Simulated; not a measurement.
Input:

Input:
```yaml
crystal:
  lattice:
    - [1.5443, -6.7295, 0.0]
    - [1.5443, 6.7295, 0.0]
    - [0.0, 0.0, 2.9833]
  atoms:
    - { symbol: Si, position: [0.69871, 0.30129, 0.25] }
    - { symbol: Si, position: [0.30129, 0.69871, 0.75] }
    - { symbol: B, position: [0.46636, 0.53364, 0.75] }
    - { symbol: B, position: [0.53364, 0.46636, 0.25] }
    - { symbol: Nb, position: [0.08953, 0.91047, 0.75] }
    - { symbol: Nb, position: [0.91047, 0.08953, 0.25] }
kpoints:
  mp_grid: { grid: [8, 8, 8] }
hamiltonian:
  xc: r2scan
  pseudopotentials: { kind: paw }
scf:
  occupations: { method: gaussian, width: 0.05 }
relax:
  f_tol: 0.02
  max_steps: 150
  cell: {}
output: { eigenvalues: true }
```

Output (shortened):

```
basis.fft_grid_basis auto: the FFT boxes are laid along the combinations [[1, 1, 0], [0, 1, 0], [0, 0, 1]] of the cell's own vectors, 3.089, 6.904 and 2.983 Å …
Pseudopotential: Si, paw, valence charge 4
Pseudopotential: B, paw, valence charge 3
Pseudopotential: Nb, paw, valence charge 13
Functional definition: r2SCAN
Crystal: 6 atoms, lattice volume = 62.007 Å³
Basis set: ecut = 500 eV, 1591 PW (Γ), FFT grids on a1+a2, a2, a3, exchange–correlation on 96×216×96 points (64 copies of the dense FFT grid, shifted against one another)
Bands: 26, of which v1, the nominal top of the filled ones, is band 20 counted from 1 (19 counted from 0)
Symmetry: 8 space group operations
Space group: Cmcm (ITA 63), of the structure as read, at distance tolerance 4.0e-5 Å
k-points: 105 of 512
SCF 1 converged in 7 iterations: F = -10720.445145 eV  dr2 = 1.35e-8
relax step   1: F+E_penalty+E_count = -10720.44514516 eV  Δ(F+E_penalty+E_count) = +0.000e0 eV  max|allowed force component| = 4.329e0 eV/Å  Δτ_max = 0.0000 Å  P = +43.268 GPa  Ω = 62.007 Å³  (7 SCF iters, dr2 threshold 1.00e-7 eV, accepted)
Crystal: 6 atoms, lattice volume = 68.169 Å³
Basis set: ecut = 500 eV, 1719 PW (Γ), FFT grids on a1+a2, a2, a3, exchange–correlation on 96×216×96 points (64 copies of the dense FFT grid, shifted against one another)
SCF 2 converged in 7 iterations: F = -10722.039235 eV  dr2 = 5.70e-7
relax step   2: F+E_penalty+E_count = -10722.03923521 eV  Δ(F+E_penalty+E_count) = -1.594e0 eV  max|allowed force component| = 4.456e-1 eV/Å  Δτ_max = 0.1292 Å  P = +7.954 GPa  Ω = 68.169 Å³  energy of the carried Pulay correction = -1.787e-3 eV  (7 SCF …
Crystal: 6 atoms, lattice volume = 70.604 Å³
Basis set: ecut = 500 eV, 1789 PW (Γ), FFT grids on a1+a2, a2, a3, exchange–correlation on 96×216×96 points (64 copies of the dense FFT grid, shifted against one another)
SCF 3 converged in 7 iterations: F = -10722.101314 eV  dr2 = 2.04e-7
relax step   3: F+E_penalty+E_count = -10722.10131416 eV  Δ(F+E_penalty+E_count) = -6.208e-2 eV  max|allowed force component| = 4.932e-1 eV/Å  Δτ_max = 0.0340 Å  P = -0.788 GPa  Ω = 70.604 Å³  energy of the carried Pulay correction = -2.448e-3 eV  (7 SCF …
Crystal: 6 atoms, lattice volume = 70.367 Å³
Basis set: ecut = 500 eV, 1767 PW (Γ), FFT grids on a1+a2, a2, a3, exchange–correlation on 96×216×96 points (64 copies of the dense FFT grid, shifted against one another)
SCF 4 converged in 5 iterations: F = -10722.119558 eV  dr2 = 2.20e-7
relax step   4: F+E_penalty+E_count = -10722.11955764 eV  Δ(F+E_penalty+E_count) = -1.824e-2 eV  max|allowed force component| = 6.667e-2 eV/Å  Δτ_max = 0.0153 Å  P = -0.148 GPa  Ω = 70.367 Å³  energy of the carried Pulay correction = -2.384e-3 eV  (5 SCF …
Crystal: 6 atoms, lattice volume = 70.309 Å³
SCF 5 converged in 4 iterations: F = -10722.120174 eV  dr2 = 1.46e-7
relax step   5: F+E_penalty+E_count = -10722.12017402 eV  Δ(F+E_penalty+E_count) = -6.164e-4 eV  max|allowed force component| = 2.083e-2 eV/Å  Δτ_max = 0.0018 Å  P = +0.045 GPa  Ω = 70.309 Å³  energy of the carried Pulay correction = -2.369e-3 eV  (4 SCF …
Crystal: 6 atoms, lattice volume = 70.331 Å³
SCF 6 converged in 4 iterations: F = -10722.120226 eV  dr2 = 5.53e-9
relax step   6: F+E_penalty+E_count = -10722.12022597 eV  Δ(F+E_penalty+E_count) = -5.195e-5 eV  max|allowed force component| = 4.411e-3 eV/Å  Δτ_max = 0.0018 Å  P = -0.015 GPa  Ω = 70.331 Å³  energy of the carried Pulay correction = -2.375e-3 eV  (4 SCF …
Crystal: 6 atoms, lattice volume = 70.331 Å³
SCF 7 converged in 6 iterations: F = -10722.123696 eV  dr2 = 1.97e-11
relax step   7: F+E_penalty+E_count = -10722.12369581 eV  Δ(F+E_penalty+E_count) = -3.470e-3 eV  max|allowed force component| = 4.708e-3 eV/Å  Δτ_max = 0.0000 Å  P = +0.024 GPa  Ω = 70.331 Å³  stress off target by 2.82e-2 GPa  SCF on the basis re-selected at …
SCF converged after 6 iterations
Free energy (F): -10722.123696 eV
Harris-Foulkes:  -10722.123696 eV  (|F-HF|=1.82e-12)
Internal energy: -10722.123021 eV  (E = F + TS)
E sigma→0 (E₀):  -10722.123358 eV
Entropy (-TS):   -0.000675 eV (-0.113 meV/atom)
Fermi energy:    16.441947 eV
--- Per-component energies (eV) ---
  E_band       = -92.672221
  E_kinetic    = 976.696975
  E_local      = -1831.868984  (includes V_loc(G=0)·N_el)
  E_nonlocal   = 306.062806
  E_hartree    = 654.782885
  E_xc         = -511.524414
  E_vxc        = -665.222435  (∫ρ·V_xc dr)
  E_paw        = -7378.769887  (= ΣΔE_a)
  E_vpaw       = -225.920537  (= ΣTr[D̂ρ^β])
  E_aug_tail   = 0.000016  (compensation charges beyond the density's cutoff)
  E_vtau       = 38.014197  (kinetic-family band-sum trace: ∫τ·v_τ [+ j·A + Jᵃ·Aᵃ] dr)
  E_ewald      = -2936.927806
  E_core_change = -0.574611  (= ΣΔE_core)
  E_smearing   = -0.000675  (= −TS)
  E_closure    =  0.000000  (closes the sum)
  Σ components = -10722.123696   (vs F -10722.123696, Δ=0.00e0)
--- Forces (eV/Å), atoms counted from 1 ---
  atom   1  Si     0.00000000    -0.00470844     0.00000000
  atom   2  Si     0.00000000     0.00470844     0.00000000
  atom   3  B      0.00000000     0.00401014     0.00000000
  atom   4  B      0.00000000    -0.00401014     0.00000000
  atom   5  Nb     0.00000000     0.00058809     0.00000000
  atom   6  Nb     0.00000000    -0.00058809     0.00000000
  max |Σ_I F_I| component: 6.94e-18 eV/Å
--- Stress (GPa, compression-positive) ---
        0.028218       0.000000       0.000000
        0.000000       0.015832       0.000000
        0.000000       0.000000       0.027705
  P = ⅓ Tr σ = 0.0239 GPa (0.239 kbar)
--- Band table (eV; the first three rows and the last of 105) ---
  k-point 0: bands = ["-40.4804", "-40.4255", "-16.1665", "-15.8678", "-15.7916", "-15.7265", "-15.7219", "-15.6113", "2.1697", "4.9432", "6.0802", "11.4431", "12.1822", "12.3828", "12.6509", "13.3474", "13.8062", "14.1092", "14.9768", "17.5895", "17.7077", …
  k-point 1: bands = ["-40.4729", "-40.4222", "-16.1484", "-15.8574", "-15.8223", "-15.7870", "-15.6974", "-15.6771", "2.4254", "5.0959", "6.3441", "10.9255", "11.5405", "12.4280", "12.6732", "13.4479", "13.8566", "14.0922", "14.8622", "16.7874", "16.8207", …
  k-point 2: bands = ["-40.4541", "-40.4151", "-16.1144", "-15.9817", "-15.8309", "-15.8171", "-15.7769", "-15.7130", "3.1629", "5.5451", "7.0390", "9.2937", "10.9378", "11.6806", "12.4909", "13.4330", "13.7561", "13.8321", "15.9957", "16.1025", "16.3150", …
  k-point 104: bands = ["-40.4162", "-40.4162", "-16.1900", "-16.1900", "-15.8140", "-15.8140", "-15.7779", "-15.7779", "6.1886", "6.1886", "6.4413", "6.4413", "11.4654", "11.4654", "12.3448", "12.3448", "12.7751", "12.7751", "15.8897", "15.8897", "16.8805", …
--- Relaxed structure (6 steps of the walk, 6 accepted, 1 SCFs on fresh bases) ---
  F+E_penalty+E_count = -10722.12369581 eV   max|allowed force component| = 4.708e-3 eV/Å   (the final SCF, on the basis selected at the relaxed cell)
  cell:  # Å, volume = 70.3313 Å³
    - [1.645209524461998, -6.7229051933510275, 0.0]
    - [1.645209524461998, 6.7229051933510275, 0.0]
    - [0.0, 0.0, 3.179364316427637]
  atoms:
    - { symbol: Si, position: [0.7023709354315156, 0.29762906456848426, 0.24999999999999997] }
    - { symbol: Si, position: [0.29762906456848426, 0.7023709354315156, 0.7499999999999999] }
    - { symbol: B, position: [0.46705976953320494, 0.532940230466795, 0.7499999999999999] }
    - { symbol: B, position: [0.532940230466795, 0.46705976953320494, 0.24999999999999997] }
    - { symbol: Nb, position: [0.0978679432149111, 0.9021320567850889, 0.7499999999999999] }
    - { symbol: Nb, position: [0.9021320567850889, 0.0978679432149111, 0.24999999999999997] }
```

Cost: about 2.0 core-minutes (a rough figure) on shared cores.

The start of the workflow was typed in or built on a structure type; neither database checked (COD, Materials Project) lists it. Its standing as an ambient phase is unchecked. Symmetry was held in the r²SCAN relaxation; its stability against distortions is not shown here. The run is not spin-polarised. Spin–orbit coupling is left out wherever it is not named.

Potentials: the later of the program's two PAW sets.

The program is a plane-wave DFT code.
